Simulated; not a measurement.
An unreduced description of a crystal follows.

```
CELL_PARAMETERS angstrom
      3.76119     1.71554    -2.57977
      0.39909     1.26112    -3.18162
      1.42813     3.10226    -0.45698
ATOMIC_POSITIONS crystal
  Fe 0.45628 0.88837 0.36029
  Fe 0.20628 0.38837 0.86029
```

**Question.** What is the symmetry of this crystal? Give space group, standard cell and sites.

**Answer.** Cubic, point group m-3m, Pearson symbol cF8, diamond structure; the primitive cell holds 2 atoms. Sites, in one of the equivalent choices of origin:

Space group Fd-3m, origin choice 1 (No. 227); a = b = c = 4.873 Å, α = β = γ = 90.00°

| atom | site | symmetry | x | y | z |
|---|---|---|---|---|---|
| Fe | 8a | -43m | 0.0000 | 0.0000 | 0.0000 |

Cell and atoms are relaxed ones (PBE, not spin-polarised, no dispersion term). This is a model phase: the elements were set into a structure type, and it need not exist. (spglib and pymatgen; tolerance 0.01 Å.)
